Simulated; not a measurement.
Telling polymorphs of Li3CuF4 apart by ⁶³Cu

Method: Kohn–Sham DFT, r2SCAN, plane waves and PAW, scalar-relativistic, 500 eV cutoff. Q(⁶³Cu) = -220.0 mb, I = 3/2. The cells come from the Materials Project (computed, not necessarily observed phases), with the atoms as given. Calculated pressures reach 5 GPa in size in them. Spin–orbit coupling is left out.

**Question.** A calculated ⁶³Cu parameter set reads: |C_Q| = 12.4 MHz, η = 0.00. Which structure does it belong to?
A.
Li3CuF4
```cif
data_Li3CuF4
_symmetry_space_group_name_H-M 'P6_3/mmc'
_symmetry_Int_Tables_number 194
_cell_length_a 2.8802
_cell_length_b 2.8802
_cell_length_c 20.4522
_cell_angle_alpha 90.000
_cell_angle_beta 90.000
_cell_angle_gamma 120.000
loop_
_atom_site_label
_atom_site_type_symbol
_atom_site_symmetry_multiplicity
_atom_site_Wyckoff_symbol
_atom_site_fract_x
_atom_site_fract_y
_atom_site_fract_z
Li1 Li 2 a 0.0000 0.0000 0.5000
Li3 Li 4 f 0.3333 0.6667 0.8841
Cu Cu 2 c 0.3333 0.6667 0.2500
F9 F 4 e 0.0000 0.0000 0.1717
F10 F 4 f 0.3333 0.6667 0.4419
```
B.
Li3CuF4
Space group Pmn2_1 (No. 31); a = 6.4369, b = 5.5453, c = 5.1241 Å.

| site | Wyckoff | site symmetry | x | y | z |
| --- | --- | --- | --- | --- | --- |
| Li1 | 2a | m.. | 0.0000 | 0.1722 | 0.4961 |
| Li2 | 4b | 1 | 0.7506 | 0.6657 | 0.4948 |
| Cu | 2a | m.. | 0.0000 | 0.8313 | 0.9930 |
| F9 | 2a | m.. | 0.0000 | 0.1951 | 0.8668 |
| F10 | 2a | m.. | 0.0000 | 0.8386 | 0.4083 |
| F11 | 4b | 1 | 0.7690 | 0.3452 | 0.3655 |

**Answer.** A. Li3CuF4 in P6_3/mmc gives |C_Q| = 12.4 MHz, η = 0.00; there Cu has 6 F at 2.31 Å. Li3CuF4 in Pmn2_1 gives |C_Q| = 2.03 MHz, η = 0.60; there Cu has 4 F at 2.09–2.13 Å; also 1 F at 3.00 Å.

Of two timed runs behind this (inputs of 16 atoms), the shorter needed 50 s of wall time and the longer 1.8 min, on one thread of Arm Neoverse V1 or Intel Xeon Platinum 8488C (Sapphire Rapids). Launch command: `dft run input.yaml --threads 1 --pin off --max-ram 2560MiB --backend cpu --events-out ev --progress --plain --runs-dir out`. The hosts were shared, and the program was a development build.
